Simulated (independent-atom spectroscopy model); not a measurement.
**CaZrN₂: ion backscattering**

Material: CaZrN₂, density 4.961 g/cm³ (from a DFT-relaxed cell). Calculated for a thin film: kinematic factor at the mean atomic weight, Rutherford cross section in the laboratory frame with L'Ecuyer screening, area = atoms × cross section. Energy loss, isotope splitting and nuclear resonances are left out, resolution is ideal, and atoms about as light as the ion give no peak.

Conditions: 2 MeV ⁷Li ions, scattering angle 170°.

```
energy (keV)  assignment  relative intensity  kinematic factor  cross section (b/sr)
         225           N                 3.5            0.1123                0.0819
         991          Ca                23.9            0.4955                  1.11
        1473          Zr               100.0            0.7365                  4.63
```
